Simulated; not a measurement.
TaAs$_{2}$:
```cif
data_As4Ta2
_chemical_formula_sum 'Ta2 As4'
_space_group_name_H-M_alt 'P 1'
_space_group_IT_number 1
_cell_length_a 5.01819
_cell_length_b 5.01819
_cell_length_c 7.83881
_cell_angle_alpha 62.234
_cell_angle_beta 117.766
_cell_angle_gamma 140.156
loop_
_space_group_symop_operation_xyz
  'x, y, z'
loop_
_atom_site_label
_atom_site_type_symbol
_atom_site_fract_x
_atom_site_fract_y
_atom_site_fract_z
_atom_site_occupancy
Ta1 Ta 0.84303 0.15697 0.80457 1
Ta2 Ta 0.15697 0.84303 0.19543 1
As1 As 0.14044 0.85956 0.52756 1
As2 As 0.85956 0.14044 0.47244 1
As3 As 0.59446 0.40554 0.89258 1
As4 As 0.40554 0.59446 0.10742 1
```

Relaxed with PBE.

**Question.** Which orbitals make up the states near the Fermi level in PBE in a plane-wave PAW code?

**Answer.** Within 0.5 eV of the Fermi level: Ta 5d 56 %, As 4p 39 %. Projections are on Löwdin-orthogonalised atomic valence shells; empty p or d shells of many metals are not among them.

**Question.** Tabulate the density of states.

**Answer.** States/eV per cell of 6 atoms, in 0.25 eV bins, energy from the Fermi level.

| E (eV) | total | As 4p | Ta 5d | As 4s |
|---|---|---|---|---|
| -7.85 | 0.00 | 0.00 | 0.00 | 0.00 |
| -7.60 | 0.00 | 0.00 | 0.00 | 0.00 |
| -7.35 | 0.00 | 0.00 | 0.00 | 0.00 |
| -7.10 | 0.00 | 0.00 | 0.00 | 0.00 |
| -6.85 | 0.02 | 0.01 | 0.00 | 0.00 |
| -6.60 | 0.22 | 0.14 | 0.03 | 0.00 |
| -6.35 | 0.74 | 0.47 | 0.11 | 0.02 |
| -6.10 | 1.55 | 1.00 | 0.25 | 0.06 |
| -5.85 | 2.42 | 1.61 | 0.41 | 0.09 |
| -5.60 | 4.00 | 2.78 | 0.74 | 0.15 |
| -5.35 | 2.94 | 1.99 | 0.56 | 0.15 |
| -5.10 | 2.32 | 1.56 | 0.44 | 0.15 |
| -4.85 | 2.91 | 1.99 | 0.57 | 0.19 |
| -4.60 | 2.77 | 1.88 | 0.54 | 0.19 |
| -4.35 | 2.61 | 1.74 | 0.54 | 0.16 |
| -4.10 | 2.62 | 1.70 | 0.58 | 0.17 |
| -3.85 | 3.40 | 2.14 | 0.83 | 0.21 |
| -3.60 | 3.31 | 2.00 | 0.93 | 0.19 |
| -3.35 | 3.04 | 1.80 | 0.92 | 0.17 |
| -3.10 | 3.72 | 2.28 | 1.12 | 0.17 |
| -2.85 | 4.29 | 2.55 | 1.38 | 0.17 |
| -2.60 | 4.89 | 2.86 | 1.66 | 0.16 |
| -2.35 | 5.59 | 3.12 | 2.15 | 0.12 |
| -2.10 | 6.24 | 3.26 | 2.68 | 0.12 |
| -1.85 | 6.84 | 3.59 | 2.92 | 0.11 |
| -1.60 | 5.39 | 2.75 | 2.37 | 0.08 |
| -1.35 | 4.20 | 2.12 | 1.90 | 0.06 |
| -1.10 | 4.53 | 2.26 | 2.09 | 0.05 |
| -0.85 | 3.50 | 1.72 | 1.63 | 0.05 |
| -0.60 | 2.28 | 1.08 | 1.10 | 0.04 |
| -0.35 | 1.05 | 0.46 | 0.56 | 0.01 |
| -0.10 | 0.65 | 0.26 | 0.36 | 0.01 |
| 0.15 | 0.38 | 0.12 | 0.23 | 0.02 |
| 0.40 | 1.00 | 0.33 | 0.60 | 0.05 |
| 0.65 | 2.36 | 0.65 | 1.46 | 0.15 |
| 0.90 | 3.31 | 0.83 | 2.10 | 0.20 |
| 1.15 | 3.61 | 0.89 | 2.31 | 0.20 |
| 1.40 | 4.12 | 1.17 | 2.38 | 0.31 |
| 1.65 | 3.46 | 1.03 | 1.88 | 0.31 |
| 1.90 | 3.49 | 0.92 | 1.97 | 0.35 |
| 2.15 | 4.58 | 1.05 | 2.70 | 0.50 |
| 2.40 | 4.36 | 1.00 | 2.57 | 0.50 |
| 2.65 | 3.01 | 0.88 | 1.63 | 0.29 |
| 2.90 | 3.12 | 0.89 | 1.74 | 0.23 |
| 3.15 | 4.66 | 1.34 | 2.59 | 0.32 |
| 3.40 | 5.33 | 1.54 | 2.96 | 0.31 |
| 3.65 | 4.88 | 1.62 | 2.56 | 0.20 |
| 3.90 | 3.78 | 1.51 | 1.68 | 0.16 |
| 4.15 | 2.59 | 1.18 | 1.03 | 0.08 |
| 4.40 | 3.88 | 1.87 | 1.43 | 0.10 |
| 4.65 | 4.72 | 2.23 | 1.70 | 0.10 |

Space group C2/m. The first step of the workflow began from a Materials Project structure, measured or hypothetical; the Crystallography Open Database copy checked does not list it. Its standing as an ambient phase is unchecked. The cell was relaxed with PBE under the symmetry of its start; whether a distortion lowers the energy is not shown. No spin polarisation was allowed. Scalar-relativistic: spin–orbit coupling is off unless named, which matters more the heavier the elements.

Potentials: the earlier of the program's two PAW sets.
